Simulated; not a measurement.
# Polymorphs and borrowed structures of CaI₂

CaI₂ was placed in 3 structures, taken from a database of computed structures, borrowed from other compounds or built from prototypes, and relaxed with PBEsol and then r2SCAN+rVV10, symmetry kept. Energies are static, from a final single point; gaps are the least over its mesh and special points. Computed values for non-magnetic cells; some structures come from databases, others from prototypes and may be hypothetical.

```tsv
start	ends in	volume (Å³/atom)	energy, r2SCAN+rVV10 (meV/atom)	gap, r2SCAN+rVV10 (eV)	shaken (PBEsol)
MoS2 type (No. 187)	P-6m2	43.51	142	3.41	returns (6 atoms)
MoS2 type (No. 164)	P6_3/mmc	39.74	118	3.24	returns (6 atoms)
database cell P-3m1 (3 atoms)	P-3m1	40.24	0	3.91	returns (6 atoms)
```
Energies count from the lowest cell; the last column tells what a randomly displaced small cell does when relaxed without symmetry, which tests only the distortions that fit it.

Of the symmetric cells the lowest is the one started from database cell P-3m1 (3 atoms), which ends in P-3m1 (No. 164), 118 meV an atom below the next (MoS2 type (No. 164)). Other structures, not tried here, could lie lower.

The cells in order of energy (the first three):
- database cell P-3m1 (3 atoms): P-3m1, 40.24 Å³ an atom. Ca is surrounded by 6 I at 3.13 Å; I is surrounded by 3 Ca at 3.13 Å.
- MoS2 type (No. 164): P6_3/mmc, 39.74 Å³ an atom. Ca has 6 I at 3.16 Å; I has 3 Ca at 3.16 Å.
- MoS2 type (No. 187): P-6m2, 43.51 Å³ an atom. Ca is surrounded by 6 I at 3.16 Å; I is surrounded by 3 Ca at 3.16 Å.

The lowest symmetric cell:
```xyz
3
Lattice="4.4665 0.0000 0.0000 -2.2332 3.8681 0.0000 0.0000 0.0000 6.9877" Properties=species:S:1:pos:R:3 pbc="T T T"
Ca    0.0000    0.0000    0.0000
I     0.0000    2.5787    1.7731
I     2.2332    1.2894    5.2146
```

Spin-orbit coupling is left out, which matters wherever the heavy atoms make up the band edges.

Wall-clock times with 3 to 6 atoms in the input: r2SCAN+rVV10 single point (3 runs), 19 to 44 s each; r2SCAN+rVV10 relaxation (3 runs), 42 s to 1.8 min each; PBEsol relaxation (6 runs), 9.1 s to 4 min each. They ran on 2 threads of Arm Neoverse N1 or Arm Neoverse V2. Launch command: `dft run input.yaml --threads 2 --pin off --max-ram 2211MiB --backend cpu --events-out ev --progress --plain --runs-dir out`. The times give a sense of scale, and aren't a controlled comparison. The hosts were shared, so the times are rough. The program was a development build.
